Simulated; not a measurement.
Zr2CO2:
```yaml
crystal:
  lattice:
    - [3.30701, 0.00000, 0.00000]
    - [-1.65350, 2.86395, 0.00000]
    - [0.00000, 0.00000, 36.00000]
  atoms:
    - { symbol: O, position: [0.33333, 0.66667, 0.43564] }
    - { symbol: Zr, position: [0.66667, 0.33333, 0.46116] }
    - { symbol: C, position: [0.00000, 0.00000, 0.50000] }
    - { symbol: Zr, position: [0.33333, 0.66667, 0.53884] }
    - { symbol: O, position: [0.66667, 0.33333, 0.56436] }
```
Free-standing layer in the xy plane with vacuum along z and no interaction between images.

Relaxed with PBE.

Task: All from PBE (plane waves, PAW), unless another level is named. Give the electron affinity (Kohn–Sham).

Result: 4.37 eV.

Task: What about the ionisation potential (Kohn–Sham)?

Result: 5.34 eV.

Task: Predict the electron effective mass with spin–orbit coupling, in the valley at M = (0, 1/2, 0) (fractional), one of three equivalent valleys with differently oriented axes.

Result: 0.31 along x, 2.7 along y (mₑ).

Space group P-3m1 (M2XT2 MXene (fcc sites)-type). The layer was typed in or built on a layer type; whether it exists free-standing was not checked. Symmetry was held in the PBE relaxation; whether a distortion lowers the energy is not shown. The run is not spin-polarised. Spin–orbit coupling is left out wherever it is not named.

Potentials: the later of the program's two PAW sets.

Edges and masses are those of Kohn–Sham bands, whose gap is no quasiparticle gap.
